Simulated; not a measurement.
B$_{2}$O$_{3}$:
```xyz
15
Lattice="4.4036 0.0000 0.0000 -2.2018 3.8136 0.0000 0.0000 0.0000 8.8943" Properties=species:S:1:pos:R:3 pbc="T T T"
B      2.1427     2.2690     6.9028
B      1.3672     0.7211     0.9732
B      3.0955     0.8235     3.9380
B      0.8937     2.9901     1.9916
B     -0.0591     1.5446     7.9211
B     -0.8346     3.0925     4.9564
O     -0.6406     2.0223     4.1138
O      0.7707     2.2477     7.0786
O     -0.1302     3.3572     1.1490
O      2.0717     0.4564     4.7805
O      1.5612     1.7913     1.8157
O      2.9725     1.5659     7.7453
O     -1.7986     3.1152     5.9296
O      0.4032     0.6984     0.0000
O      3.5972     0.0000     2.9648
```

Relaxed with PBE. Special points in fractions of this cell's reciprocal vectors: Γ (0.000, 0.000, 0.000); M (0.500, 0.000, 0.000); K (0.333, 0.333, 0.000); A (0.000, 0.000, 0.500); L (0.500, 0.000, 0.500); H (0.333, 0.333, 0.500).

Q: List the band energies nearest the valence-band maximum at these points for DFT-PBE with PAW potentials.

A: In eV from the valence-band maximum; about four levels below and three above (degenerate sets whole), none deeper than 8.9 eV; points with the same levels are listed once.

```csv
k,below,above
Γ,-0.41 -0.40 -0.31 -0.31,6.38 6.54 6.54
M,-0.24 -0.17 -0.11 -0.01,6.81 7.83 8.37
K,-0.33 -0.10 -0.10 -0.10,7.45 7.45 8.33
A,-0.54 -0.54 -0.46 -0.21 -0.21,6.29 6.29 6.88
L,-0.23 -0.12 -0.08 0.00,6.78 7.88 8.39
H,-0.33 -0.21 -0.06 -0.06,7.25 7.93 7.93
```

Space group P3_121. The first step of the workflow began from a Materials Project structure, measured or hypothetical; the Crystallography Open Database files this formula in space group No. 152, but the cells were not matched. Whether it is the stable phase at ambient conditions was not checked. The cell was relaxed with PBE under the symmetry of its start; its stability against distortions is not shown here.

Potentials: the earlier of the program's two PAW sets.
